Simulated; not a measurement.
An input (plane waves, PAW) for PaSb2 (fluorite structure) that has something wrong with it:

```yaml
crystal:
  lattice:
    - [0.0, 3.5755279782, 3.5755279782]
    - [3.5755279782, 0.0, 3.5755279782]
    - [3.5755279782, 3.5755279782, 0.0]
  atoms:
    - { symbol: Pa, position: [0.0, 0.0, 0.0], spin: 1.0 }
    - { symbol: Sb, position: [0.25, 0.25, 0.25] }
    - { symbol: Sb, position: [0.75, 0.75, 0.75] }
basis:
  ecutwfc: 420
  ecutrho_ratio: 4
kpoints:
  mp_grid: { grid: [8, 8, 8] }
hamiltonian:
  xc: pbesol
scf:
  occupations: { method: fixed }
  max_iter: 75
output:
  forces: true
  stress: true
magnetization:
  spin_polarized: true
```

Launched as:
```sh
dft run input.yaml --threads 4 --pin off --max-ram 4096MiB --backend cpu --events-out ev --progress --plain --runs-dir out
```

Question: What is wrong with it?

Answer: Fixed occupations whatever the gap. Against the sound input: scf.occupations: {"method": "gaussian", "width": 0.05} → {"method": "fixed"} (the cap on iterations is only a precaution).

What the program printed:

```
Error: inconsistent input (scf.occupations.method, magnetization): a σ = 0 step fill (method: fixed, or a smearing width below the step floor) cannot realise an odd electron count (43) without a locked total moment — the per-k integer fill puts the same N_el/2 bands in each spin channel; set magnetization.spin_polarized: true with magnetization.spin_locking.lock_magnetization: hard and an odd magnetization.initial_magnetization (the unpaired electron then fills one channel), or use a smearing method with a finite width, such as fermi_dirac
```

The input was refused before any iteration. Cost: 0.15 s on 4 threads of Arm Neoverse V1, with other jobs on the host, peak memory 0.092 GiB. The run before the change (PBEsol, 420 eV, 8×8×8 mesh) gave:

```tsv
run	P (GPa)	gap on the mesh (eV)	cell moment (μB)	largest force component (eV/Å)
sound	0.0	metal	0.00	0.000
```

The two runs also differ in their start: the sound one had the moments 0.05, 0.00, 0.00 μB typed, and went on from the state of an earlier run.

The structure was built from a prototype; whether the compound forms in it isn't claimed.

Of that run: The starting moments died out; a magnetic state reached from other starts isn't excluded.
